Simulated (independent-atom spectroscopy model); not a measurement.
TbMg₃: X-ray fluorescence

Material: TbMg₃, density 3.966 g/cm³ (from a cell in the Crystallography Open Database). Calculated with the Sherman equation for a thick sample under monochromatic light: primary fluorescence only, ideal detector. Only a fixed set of main lines is modelled (Kα, Kβ; from Sc Lℓ, Lη, Lα, Lβ1-4,6,15, Lγ1-3; from Gd Mα and Mβ, which are rough), and Siegbahn partners within 80 eV are merged at their weighted mean. Lines under 1 keV or 0.3 % are left out.

Conditions: 15 keV photons, incidence 60°, take-off 40° from the surface.

| energy (keV) | assignment | relative intensity | depth (μm) |
| --- | --- | --- | --- |
| 1.239 | Tb Mα1,2 | 0.97 | 1.2 |
| 5.546 | Tb Lℓ | 3.2 | 5.6 |
| 6.269 | Tb Lα1,2 | 100.0 | 7.2 |
| 6.284 | Tb Lη | 1.6 | 7.2 |
| 6.940 | Tb Lβ4 | 14.2 | 8.7 |
| 6.977 | Tb Lβ1 | 74.7 | 8.8 |
| 7.097 | Tb Lβ3 | 20.9 | 9.1 |
| 7.116 | Tb Lβ6 | 1.2 | 9.2 |
| 7.367 | Tb Lβ2,15 | 22.9 | 9.8 |
| 8.105 | Tb Lγ1 | 8.8 | 6.0 |
| 8.413 | Tb Lγ2,3 | 4.8 | 5.1 |

The depth is the 1/e sampling depth of each line in this geometry.

No peak is listed for Mg: its lines are not excited, lie outside the range or fall under the cut.
